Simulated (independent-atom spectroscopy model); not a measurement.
X-ray reflectivity of AlAs / Al₂O₃

Calculated: specular X-ray reflectivity by Parratt recursion with Névot-Croce roughness and Henke factors; no beam divergence or background; θ is the grazing angle of incidence, not 2θ. Photon energy 10000 eV; layers from the top.

```
layer  density (g/cm³)  thickness (nm)  roughness of its top (nm)
 AlAs              3.7            20.5                       0.11
Al₂O₃             3.95       substrate                       0.79
```

| θ (°) | log₁₀ R |
| --- | --- |
| 0.09 | -0.01 |
| 0.13 | -0.01 |
| 0.17 | -0.02 |
| 0.21 | -0.06 |
| 0.25 | -0.89 |
| 0.29 | -1.32 |
| 0.33 | -2.04 |
| 0.37 | -1.98 |
| 0.41 | -2.08 |
| 0.45 | -2.47 |
| 0.49 | -2.76 |
| 0.53 | -2.67 |
| 0.57 | -2.76 |
| 0.61 | -3.06 |
| 0.65 | -3.26 |
| 0.69 | -3.19 |
| 0.73 | -3.23 |
| 0.77 | -3.46 |
| 0.81 | -3.64 |
| 0.85 | -3.60 |
| 0.89 | -3.61 |
| 0.93 | -3.77 |
| 0.97 | -3.94 |
| 1.01 | -3.94 |
| 1.05 | -3.94 |
| 1.09 | -4.04 |
| 1.13 | -4.18 |
| 1.17 | -4.22 |
| 1.21 | -4.22 |
| 1.25 | -4.28 |
| 1.29 | -4.40 |
| 1.33 | -4.46 |
| 1.37 | -4.47 |
| 1.41 | -4.51 |
| 1.45 | -4.59 |
| 1.49 | -4.66 |
| 1.53 | -4.68 |
| 1.57 | -4.71 |
| 1.61 | -4.77 |
| 1.65 | -4.84 |

The reflectivity stays below one half from 0.25° on. Away from its ends the grid shows 4 minima deeper than 0.02 in log₁₀ R, and log₁₀ R is -4.8 at 1.65°.
